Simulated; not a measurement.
Does relaxation matter for the field gradients of KCl with Ba replacing K?

Start: a supercell of KCl (rock salt type, Fm-3m) built from an entry of the Crystallography Open Database (COD), with all atoms left at the host's positions.

Space group Fm-3m (No. 225); a = 18.8788 Å.

| site | Wyckoff | site symmetry | x | y | z |
| --- | --- | --- | --- | --- | --- |
| Ba | 4a | m-3m | 0.0000 | 0.0000 | 0.0000 |
| K2 | 48h | m.m2 | 0.1667 | 0.1667 | 0.0000 |
| K5 | 32f | .3m | 0.3333 | 0.1667 | 0.1667 |
| K15 | 24e | 4m.m | 0.5000 | 0.5000 | 0.3333 |
| Cl28 | 32f | .3m | 0.1667 | 0.1667 | 0.1667 |
| Cl30 | 24e | 4m.m | 0.5000 | 0.5000 | 0.1667 |
| Cl32 | 48i | m.m2 | 0.5000 | 0.3333 | 0.3333 |
| Cl41 | 4b | m-3m | 0.5000 | 0.5000 | 0.5000 |

One atom of each set is listed; the run and its k-mesh use a cell of 54 atoms with edges of 13.35, 13.35, 13.35 Å.

The numbers come from a DFT calculation (PBE, plane waves and PAW, scalar-relativistic, collinear spin, 420 eV cutoff, Γ-centred 2×2×2 k-points, Fermi–Dirac smearing 0.01 eV). Start moments as typed (μB): 1 on each Ba, none on the rest.

The largest force at the start is 0.16 eV/Å. Relaxing the ions at fixed cell moves them by 0.074 Å at most (atom 36, Cl) and 0.044 Å rms.

| site | moved (Å) | first shell before | first shell after | V_zz before (10²¹ V/m²) | η before |
| --- | --- | --- | --- | --- | --- |
| Ba | 0.000 | 6 Cl at 3.15 Å | 6 Cl at 3.07 Å | 0.00 | – |
| K2 | 0.072 | 6 Cl at 3.15 Å | 6 Cl at 3.11–3.20 Å | -0.20 | 0.16 |
| K5 | 0.006 | 6 Cl at 3.15 Å | 6 Cl at 3.15 Å | 0.008 | 0.00 |
| K15 | 0.015 | 6 Cl at 3.15 Å | 6 Cl at 3.13–3.24 Å | 0.24 | 0.00 |
| Cl28 | 0.012 | 6 K at 3.15 Å | 6 K at 3.14–3.15 Å | 0.17 | 0.00 |
| Cl30 | 0.074 | 5 K at 3.15 Å, 1 Ba at 3.15 Å | 1 Ba at 3.07 Å, 5 K at 3.20–3.24 Å | 1.14 | 0.00 |
| Cl32 | 0.024 | 6 K at 3.15 Å | 6 K at 3.11–3.15 Å | 0.20 | 0.44 |

(1) What are V_zz and η after the relaxation?

Results:

(1) 

| site | V_zz after | η after | change of V_zz |
| --- | --- | --- | --- |
| Ba | 0.00 | – | 0.00 |
| K2 | -0.29 | 0.05 | -0.09 |
| K5 | -0.033 | 0.00 | -0.04 |
| K15 | 0.49 | 0.00 | +0.25 |
| Cl28 | -0.075 | 0.00 | -0.25 |
| Cl30 | 0.89 | 0.00 | -0.25 |
| Cl32 | -0.081 | 0.41 | – |

The largest change of V_zz along a kept axis is on K15, from 0.24 to 0.49. V_zz changes sign on Cl28 (same axis). On Cl32 the largest principal value lies along another axis in the second run, so the two V_zz can't be compared directly. Other sites without a gradient aren't listed. The electronic state changes along with the positions (absolute moment from 0.7 to 0.0 μB), so the changes aren't those of geometry alone.

The defect repeats with the cell of 54 atoms, so it feels its images: sites between two images don't show the values beside a lone defect, and zeros or small values of η there can come from the images' arrangement. The defect cell has no gap above 0.1 eV on its mesh, so the values can hang on the smearing and the k-mesh. Without spin–orbit coupling (the program notes it for Ba) the gradients can shift by some per cent, and by up to a factor of two, as the program warns.
Before: The run lost most of its start moments on Ba; a state with other moments may lie lower. The neighbours have not yet relaxed around the defect (largest force 0.16 eV/Å), so a real crystal will differ.
After: The relaxation keeps the site symmetry m-3m of the start, so the impurity can't leave its site; a distortion that would localise the partly filled state isn't explored. The start moments die out, and the run ends without spin.

Timing: of two timed runs behind this (inputs of 54 atoms), the shorter took 82 s of wall time and the longer 3.8 min, on 4 threads of Intel Xeon 6975P-C (Granite Rapids). Launch command: `dft run input.yaml --threads 4 --pin off --max-ram 10240MiB --backend cpu --events-out ev --progress --plain --runs-dir out`. The machines were shared with other jobs. The program was a development build.
